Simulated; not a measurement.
InI (space group Cmcm)

```
CELL_PARAMETERS angstrom
      2.43901    -6.44160     0.00000
      2.43901     6.44160     0.00000
      0.00000     0.00000     4.81725
ATOMIC_POSITIONS crystal
  In 0.39661 0.60339 0.75000
  In 0.60339 0.39661 0.25000
  I  0.14677 0.85323 0.75000
  I  0.85323 0.14677 0.25000
```

Two-dimensional scan of atom 2 (In, nearest neighbour I at 3.219 Å; its periodic images, 4.8 Å or more away, move with it): u runs along (1.000, 0.000, 0.000), v along (0.000, 1.000, 0.000) (Cartesian). Cell and other atoms are fixed.

The numbers are results of r2SCAN (plane waves to 500 eV, PAW, scalar-relativistic), not measurements. k mesh 6×6×6 (Γ-centred), Fermi-Dirac smearing 0.05 eV. Energies are smeared free energies. InI was relaxed with its symmetry unable to fall. Spin-orbit coupling is left out, though I is heavy. The zero of ΔE is the undisplaced structure. Axes are in Å.

The scan covers u from -0.480 to 0.480 Å in 7 points and v from -0.480 to 0.480 Å in 7 points.

Problem. In which direction of the plane is the atom held most weakly?

Solution. Along u.

Problem. What are the two principal curvatures of the energy at the centre?

Solution. 0.3 and 1.3 eV/Å².

(A displaced cell: forces are minus the slopes of the energy, force constants its curvatures, and phonons follow from these.)
